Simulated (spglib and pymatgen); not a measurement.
Space group P-3m1 (No. 164); a = b = 4.2862 Å, c = 29.1070 Å, α = β = 90.00°, γ = 120.00°

```tsv
atom	site	symmetry	x	y	z
Cd	1a	-3m.	0.0000	0.0000	0.0000
Cd	2d	3m.	0.3333	0.6667	0.2500
Cd	1b	-3m.	0.0000	0.0000	0.5000
I	2c	3m.	0.0000	0.0000	0.3092
I	2d	3m.	0.6667	0.3333	0.4411
I	2d	3m.	0.6667	0.3333	0.1909
I	2d	3m.	0.3333	0.6667	0.0589
```

Task: List all atoms of the conventional cell.

Result: 12 atoms, in fractional coordinates:

```tsv
atom	x	y	z
Cd	0.0000	0.0000	0.0000
Cd	0.3333	0.6667	0.2500
Cd	0.6667	0.3333	0.7500
Cd	0.0000	0.0000	0.5000
I	0.0000	0.0000	0.3092
I	0.0000	0.0000	0.6908
I	0.3333	0.6667	0.5589
I	0.6667	0.3333	0.4411
I	0.3333	0.6667	0.8091
I	0.6667	0.3333	0.1909
I	0.3333	0.6667	0.0589
I	0.6667	0.3333	0.9411
```

Coordinates from mp-567336 of the Materials Project (computed, not measured). Analysis: spglib and pymatgen, 0.01 Å.
